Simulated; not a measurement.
Starting cell, CaTiO₃ (cubic perovskite):

```xyz
5
Lattice="3.8414 0.0000 0.0000 0.0000 3.8414 0.0000 0.0000 0.0000 3.8414" Properties=species:S:1:pos:R:3 pbc="T T T"
Ca     0.0000     0.0000     0.0000
Ti     1.9207     1.9207     1.9207
O      0.0000     1.9207     1.9207
O      1.9207     1.9207     0.0000
O      1.9207     0.0000     1.9207
```

In each cell atom 5 (O, nearest neighbour Ti at 1.921 Å; its periodic images, 3.8 Å or more away, move with it) moves by s·(0.000, 0.000, 1.000) (along Cartesian z), the rest being held.

The numbers are results of PBEsol (plane waves to 420 eV, PAW, scalar-relativistic), not measurements. k mesh 7×7×7 (Γ-centred), Fermi-Dirac smearing 0.05 eV. E stands for the smeared free energy. CaTiO3 is run without spin polarisation. CaTiO3 was relaxed with its symmetry unable to fall. The PAW data are the program's earlier set. This is a high-temperature form of CaTiO3. ΔE is measured from the undisplaced structure.

```
s (Å)   ΔE (meV/cell)
------  -------------
-0.380          219.1
-0.304          132.7
-0.228           70.7
-0.152           30.0
-0.076            7.2
0.000             0.0
0.076             7.2
0.152            30.0
0.228            70.7
0.304           132.7
0.380           219.1
```

**Question.** What force constant k = d²E/ds² at s = 0 does the table give?

**Answer.** 2.5 eV/Å². It is the second difference of the nearest points, corrected with the next pair.

**Question.** With k = 2.48 eV/Å² from the forces, is the well harmonic out to s = 0.380 Å?

**Answer.** ½ks² = 178.9 meV/cell against the computed 219.1 meV/cell, so the well is stiffer than harmonic there.

(For displaced atoms, the force is minus the slope of the energy, and its curvature is a force constant, which sets phonon frequencies.)
